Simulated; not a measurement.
Consider the following.

NdN:
```yaml
crystal:
  lattice:
    - [0.00000, 2.55545, 2.55545]
    - [2.55545, 0.00000, 2.55545]
    - [2.55545, 2.55545, 0.00000]
  atoms:
    - { symbol: N, position: [0.00000, 0.00000, 0.00000] }
    - { symbol: Nd, position: [0.50000, 0.50000, 0.50000] }
```
The run is spin-polarised.

This is the r²SCAN-relaxed structure.

Question: All from DFT-r²SCAN with PAW potentials, unless another level is named. Give the Bader charges.

Answer: N -1.77, Nd +1.77 e.

Space group Fm-3m (rock salt). The workflow started from an entry of the Crystallography Open Database (COD). Whether it is the stable phase at ambient conditions was not checked. The r²SCAN relaxation kept the symmetry of its start; whether a distortion lowers the energy is not shown. Spin order of the final state: ferromagnetic, chosen from 3 collinear starts compared on coarse meshes (ties went to the first, and starts can fall back to one state), not a proven ground state. The 4f shell is in the valence, and the state reached may lie above the lowest one. Other orbital occupations within this spin state were not tried. No Hubbard U is applied. Spin–orbit coupling is left out wherever it is not named.

Potentials: the later of the program's two PAW sets.
